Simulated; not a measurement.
Li₂Se:
Space group Fm-3m (No. 225); a = 5.9448 Å, b = 5.9448 Å, c = 5.9448 Å, α = 90.00°, β = 90.00°, γ = 90.00°

| atom | site | symmetry | x | y | z |
|---|---|---|---|---|---|
| Li | 8c | -43m | 0.2500 | 0.2500 | 0.2500 |
| Se | 4a | m-3m | 0.0000 | 0.0000 | 0.0000 |
(The calculation used a cell of 3 atoms; values per cell refer to that cell.)

Relaxed with PBEsol.

Q: Decompose the optical modes at the zone centre into irreducible representations, and say which are infrared and Raman allowed.

A: Point group m-3m: Γ_opt = T1u + T2g. Infrared: T1u. Raman: T2g.

Q: Assign frequencies (DFPT, PBEsol (plane waves, PAW); without the LO–TO term).

A: T1u 286, T2g 351 cm⁻¹.

The cell was relaxed with PBEsol under the symmetry of its start; of distortions, only those at the zone centre were tested.

Potentials: the later of the program's two PAW sets.
